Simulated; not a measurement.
LaLuO3 (cubic perovskite, Pm-3m) under volume change, PBEsol (plane waves, PAW), scaled uniformly.

| V (Å³/atom) | E − E(relaxed) (meV/atom) | P (GPa) | gap on the k-mesh (eV) |
|---|---|---|---|
| 13.417 | 66.1 | 17.39 | 1.10 |
| 13.859 | ___ | ___ | ___ |
| 14.301 | 6.5 | 4.88 | 1.33 |
| 14.744 | 0.0 | -0.01 | 1.43 |
| 15.186 | 5.9 | -4.16 | 1.52 |
| 15.628 | 22.4 | -7.71 | 1.56 |
| 16.071 | ___ | ___ | ___ |

Q: What belongs in the gaps?

A: 
- 16.071, E − E(relaxed) (meV/atom): 47.9
- 16.071, P (GPa): -10.72
- 16.071, gap on the k-mesh (eV): 1.55
- 13.859, E − E(relaxed) (meV/atom): 27.7
- 13.859, P (GPa): 10.62
- 13.859, gap on the k-mesh (eV): 1.22

Q: What does a third-order Birch–Murnaghan fit give for V₀, B₀ and B′?

A: V₀ = 14.74 Å³/atom, B₀ = 150 GPa, B′ = 4.4.

A made-up cell: these elements were put on the sites of a structure type; neither database checked (COD, Materials Project) lists it. Whether it is the stable phase at ambient conditions was not checked. The cell was relaxed with PBEsol under the symmetry of its start. At this level the phase is dynamically unstable (imaginary phonons). Spin–orbit coupling is left out wherever it is not named.

Potentials: the earlier of the program's two PAW sets. The files were generated under PBE; for other functionals the program regenerates the frozen cores, and for LDA and PBEsol the local potential too.
